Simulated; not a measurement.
KAgF4:
```xyz
12
Lattice="-2.8150 2.8150 5.6885 2.8150 -2.8150 5.6885 2.8150 2.8150 -5.6885" Properties=species:S:1:pos:R:3 pbc="T T T"
K      0.0000     0.0000     2.8443
K      0.0000     0.0000     8.5328
Ag     0.0000     2.8150     0.0000
Ag     2.8150     0.0000     0.0000
F      1.8459    -0.9692     7.0020
F      0.9692     3.7842    -1.3135
F      0.9692     1.8459     7.0020
F      1.8459     0.9692    -1.3135
F      0.9692     3.7842     1.3135
F      1.8459    -0.9692     4.3750
F      1.8459     0.9692     1.3135
F      0.9692     1.8459     4.3750
```

Tensor components refer to the Cartesian frame of this cell.

Task: Give the high-frequency dielectric tensor and the Born effective charge tensors of the independent atoms from DFPT, the unnamed program at the LDA level (PAW).

Result: 
ε∞:
```
2.53  0.00  0.00
0.00  2.53  0.00
0.00  0.00  2.71
```
Z* of atom 1 (K), rows: field, columns: displacement, in e:
```
1.20  0.00  0.00
0.00  1.20  0.00
0.00  0.00  1.58
```
Z* of atom 3 (Ag), rows: field, columns: displacement, in e:
```
2.05  0.46  0.00
0.46  2.05  0.00
0.00  0.00  2.04
```
Z* of atom 5 (F), rows: field, columns: displacement, in e:
```
-0.81  -0.21   0.38
-0.21  -0.81   0.38
 0.33   0.33  -0.90
```

Born charges measure polarisation by displacement and can exceed static charges by far.

Space group I4/mcm. The first step of the workflow began from a Materials Project structure, measured or hypothetical; the Crystallography Open Database files this formula in space group No. 140, but the cells were not matched. Whether it is the stable phase at ambient conditions was not checked. Symmetry was held in the LDA relaxation; of distortions, only those at the zone centre were tested. No spin polarisation was allowed. Scalar-relativistic: spin–orbit coupling is off unless named, which matters more the heavier the elements.

Potentials: the later of the program's two PAW sets.
